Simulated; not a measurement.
Sc(AlC)$_{3}$ (space group P6_3/mmc)

```xyz
14
Lattice="3.3429 0.0000 0.0000 -1.6714 2.8950 0.0000 0.0000 0.0000 16.6356" Properties=species:S:1:pos:R:3 pbc="T T T"
Sc     0.0000     0.0000     8.3178
Sc     0.0000     0.0000     0.0000
Al     1.6714     0.9650    14.4951
Al     0.0000     1.9300     6.1773
Al     0.0000     1.9300     2.1405
Al     1.6714     0.9650    10.4583
Al     1.6714     0.9650     4.1589
Al     0.0000     1.9300    12.4767
C      1.6714     0.9650    12.4767
C      0.0000     1.9300     4.1589
C      0.0000     1.9300    15.2073
C      1.6714     0.9650     6.8895
C      0.0000     1.9300     9.7460
C      1.6714     0.9650     1.4282
```

Equation-of-state scan: isotropic scaling of the cell above, V₀ being its volume. The atoms relax within the cell's symmetry.

All values below come from PBEsol (plane waves to 420 eV, PAW, scalar-relativistic). k mesh 9×9×2 (Γ-centred), Fermi-Dirac smearing 0.05 eV. Compression counts positive. Sc(AlC)3 is run without spin polarisation. Sc(AlC)3 was relaxed with its symmetry unable to fall. The relaxation of Sc(AlC)3 began in P6_3mc and ended in this group.

At one point of the scan the stress tensor (GPa) is:

```
   -7.5      0.0      0.0
    0.0     -7.5      0.0
    0.0      0.0     -6.1
```

Q: Which point is it?
A) V/V₀ = 1.015
B) V/V₀ = 1.045
C) V/V₀ = 1.060
D) V/V₀ = 1.030

A: B, V/V₀ = 1.045

(A scan under strain: stresses follow from slopes of the energy per volume, elastic moduli from its curvatures.)
